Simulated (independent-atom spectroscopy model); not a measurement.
Angle-resolved photoemission from 2.5 nm AlN on Si

Calculated: angle-resolved photoelectron peak ratio of a uniform film on a substrate, with effective attenuation lengths from TPP-2M inelastic mean free paths (nominal band gaps) corrected for elastic scattering by the single-scattering albedo, Dirac-Hartree-Slater cross sections, magic-angle geometry in the dipole approximation. Angles are from the surface normal. Film AlN (2.98 g/cm³) on Si (2.33 g/cm³), photon energy 1486.7 eV, peaks N 1s (film) and Si 2s (substrate).

Attenuation lengths: 2.32 nm for the film peak in the film, 2.78 nm for the substrate peak in the film and 2.75 nm in the substrate.

The ratio is R = R∞·[1 − exp(−d/(L_f cos θ))]/exp(−d/(L_s cos θ)), with L_f and L_s the first two lengths and R∞ = 1.392 the ratio of the bulk signals, which holds the third.

| emission angle (°) | film/substrate ratio |
| --- | --- |
| 0 | 2.26 |
| 10 | 2.31 |
| 20 | 2.47 |
| 30 | 2.80 |
| 40 | 3.40 |
| 45 | 3.89 |
| 50 | 4.59 |
| 55 | 5.67 |
